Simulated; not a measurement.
AuPt2:
```
CELL_PARAMETERS angstrom
      4.57932     0.00000     0.00000
     -2.28966     3.96581     0.00000
      0.00000     0.00000    26.00000
ATOMIC_POSITIONS crystal
  Au 0.00000 0.00000 0.50000
  Pt 0.33333 0.66667 0.50000
  Pt 0.66667 0.33333 0.50000
```
Free-standing layer in the xy plane with vacuum along z and no interaction between images.

Relaxed with PBE.

Q: All from the unnamed program at the PBE level (PAW), unless another level is named. Give the electronic character.

A: metallic.

Q: Give the work function.

A: 6.34 eV.

Q: Next, the gap with spin–orbit coupling?

A: none.

Space group P6/mmm. The layer was typed in or built on a layer type; whether it exists free-standing was not checked. It is flat by the symmetry kept. Symmetry was held in the PBE relaxation; its stability against distortions is not shown here. No spin polarisation was allowed. Spin–orbit coupling is left out wherever it is not named.

Potentials: the later of the program's two PAW sets.
